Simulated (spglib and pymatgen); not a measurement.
Space group P6/mmm (No. 191); a = 5.0329 Å, b = 5.0329 Å, c = 2.9294 Å, α = 90.00°, β = 90.00°, γ = 120.00°

```tsv
atom	site	symmetry	x	y	z
Y	1a	6/mmm	0.0000	0.0000	0.0000
Co	3g	mmm	0.5000	0.5000	0.5000
B	2c	-6m2	0.3333	0.6667	0.0000
```

Which lines does a powder of this crystal give with Ag Kα radiation (λ = 0.560885 Å)?

Simulated powder pattern, Ag Kα, λ = 0.560885 Å (kinematic, ideal powder, no thermal factors, no anomalous dispersion; the 30 strongest lines at most, above 1 %, up to 2θ = 30°):

| 2θ (°) | d (Å) | I/Imax (%) | hkl |
|---|---|---|---|
| 7.38 | 4.359 | 2.3 | (1 0 -1 0) |
| 10.99 | 2.929 | 6.5 | (0001) |
| 12.80 | 2.516 | 4.0 | (1 1 -2 0) |
| 13.25 | 2.431 | 78 | (1 0 -1 1) |
| 14.79 | 2.179 | 100 | (2 0 -2 0) |
| 16.90 | 1.909 | 53 | (1 1 -2 1) |
| 18.46 | 1.749 | 15 | (2 0 -2 1) |
| 22.08 | 1.465 | 12 | (0002) |
| 22.53 | 1.436 | 34 | (2 1 -3 1) |
| 24.89 | 1.302 | 16 | (3 0 -3 1) |
| 25.60 | 1.266 | 1.2 | (1 1 -2 2) |
| 25.76 | 1.258 | 21 | (2 2 -4 0) |
| 26.68 | 1.216 | 32 | (2 0 -2 2) |
| 28.08 | 1.156 | 1.8 | (2 2 -4 1) |
| 29.07 | 1.117 | 15 | (3 1 -4 1) |
| 29.83 | 1.090 | 11 | (4 0 -4 0) |

Coordinates from mp-5019 of the Materials Project (computed, not measured). Worked out with spglib and pymatgen to 0.01 Å.
